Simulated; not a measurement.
Polymorphs of TaP, each relaxed with plane-wave PAW LDA:

A: I4_1md
a = 3.291 Å, b = 3.291 Å, c = 11.207 Å, α = 90.00°, β = 90.00°, γ = 90.00°

```tsv
atom	site	symmetry	x	y	z
Ta	4a	2mm.	0.0000	0.0000	0.9993
P	4a	2mm.	0.0000	0.0000	0.4167
```

B: P-6m2
a = b = 3.263 Å, c = 3.298 Å, α = β = 90.00°, γ = 120.00°

```json
[
 {"atom": "Ta", "site": "1e", "symmetry": "-6m2", "x": "0.6667", "y": "0.3333", "z": "0.0000"},
 {"atom": "P", "site": "1b", "symmetry": "-6m2", "x": "0.0000", "y": "0.0000", "z": "0.5000"}
]
```

Task: Put the candidates in order of energy per atom at 0 K, lowest first, for LDA.

Result: A (+0 meV/atom), B (+8 meV/atom)

Standing as an ambient phase not checked: A; B. All cells were relaxed under the symmetry of their starts (and spin orders); stability against distortions was not tested throughout. Rows with no word on spin ran without spin polarisation. Spin–orbit coupling is left out wherever it is not named.

Energies hold the estimated change up to a 700 eV cutoff; steps of a few meV lie near the error of the meshes.

Potentials: the earlier of the program's two PAW sets. The files were generated under PBE; for other functionals the program regenerates the frozen cores, and for LDA and PBEsol the local potential too.
